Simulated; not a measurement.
**Ag₃Pd (I4/mmm) as a metal**

```
CELL_PARAMETERS angstrom
-1.99245 1.99245 3.89639
1.99245 -1.99245 3.89639
1.99245 1.99245 -3.89639
ATOMIC_POSITIONS crystal
Ag 0.75000 0.25000 0.50000
Ag 0.25000 0.75000 0.50000
Ag 0.50000 0.50000 0.00000
Pd 0.00000 0.00000 0.00000
```

Computed, not measured; unless marked otherwise by LDA, all-electron LAPW, scalar-relativistic. k mesh 12×12×12, fine mesh 16×16×16, Fermi-Dirac smearing of 0.100 eV, basis error target 1 meV/atom. The cell was relaxed by PAW under this functional, which moved its volume by -7 % from the database entry's. This phase needn't be the one found at ambient conditions.

Levels and slopes are solved on a 16×16×16 mesh, and each state is taken as quadratic over its cell.

What is the density of states at the Fermi level, and which bare Sommerfeld coefficient follows?

N(E_F) = 0.287 states/eV/atom (both spins), so γ = (π²/3) k_B² N(E_F) = 0.675 mJ/(mol-atom K²) without electron-phonon or spin-fluctuation enhancement.

What Drude plasma energy and σ/τ do the band velocities give?

(ħω_p,α)² = (e²/ε₀VN_k) Σ_nkσ (∂E/∂k_α)² δ(E − E_F) gives ħω_p = (7.27, 7.27, 7.68) eV along x, y, z, and σ/τ = ε₀ω_p² = 10.8×10²⁰ Ω⁻¹m⁻¹s⁻¹ along x. Weighted by the density of states, the mean Fermi speed is 0.999×10⁶ m/s; the surface has an area of 15.1 Å⁻² for each spin direction.

Which bands cross the Fermi level, and what do they carry?

| band | filled part | N (states/eV/cell) | speed (10⁶ m/s) | 5th to 95th percentile | area (Å⁻²) | filling |
| --- | --- | --- | --- | --- | --- | --- |
| 1 | 0.45 | 0.835 | 1.02 | 0.23 to 1.44 | 11.2 | partly filled |
| 2 | 0.05 | 0.261 | 1.05 | 0.27 to 1.48 | 3.61 | nearly empty |

Map the plane k₃ = 0 of the mesh: how many bands lie under the Fermi level at each point, counted from the least on the plane?

k₁ runs to the right and k₂ upwards, each from −½ to ½ with 0 in the middle (the axes needn't be at right angles):
```
1000001111111110
1000000000111001
1000000000000001
1000000000000011
1000000000000011
1100000000000011
1100000000000001
1100000000000001
1100000000000001
1110000000000001
1110000000000000
1110000000000000
1100000000000000
1100111000000000
1011111111100000
1111111111111111
```

On PAW files the program sums the optical response inside the mesh cells, interband lines and its own Drude term. Where does ε₁ rise through zero (a sharp plasmon if ε₂ is small there), and how much light is reflected?

| Property | Result |
| --- | --- |
| Fine mesh | 16, 16, 16 |
| Window top | 30 eV |
| Line width | 0.25 eV |
| Drude damping | 0.2 eV |
| ε₁ rises through zero at x | 6.41 eV |
| ε₂ there x | 2.89 |
| ε₁ rises through zero at z | 6.43 eV |
| ε₂ there z | 2.82 |
| Plasma energy (x, y, z) | 7.278, 7.278, 7.69 eV |
| Reflectivity at 1 eV, x-polarised | 0.8533 |
| Reflectivity at 2 eV, x-polarised | 0.6136 |
| Reflectivity at 3 eV, x-polarised | 0.5019 |

The plasma energy here is the program's own sum at the run's smearing; it differs from the value above by up to 0 %, through mesh and smearing.

What does PAW give for the same cell?

N(E_F) = 0.286 states/eV/atom and ħω_p,x = 7.26 eV.

Keep in mind: filled d bands lie too high at this level, so their transitions start too early; these sums move with the mesh, by several per cent and more for small sheets; a band that ends within the broadening of the Fermi level adds to the totals but is left out of the table; frozen-core PAW files fitted under PBE, their cores solved anew for the functional of the run.

Run times: of two timed runs behind this (LDA band structure; inputs of 4 atoms), the shorter needed 10 min of wall time and the longer 11 min, on 2 threads of Arm Neoverse V1. Launch command: `dft run input.yaml --threads 2 --pin off --max-ram 6144MiB --backend cpu --events-out ev --progress --plain --runs-dir out`. The hosts were shared, so the times are rough. The program was a development build.
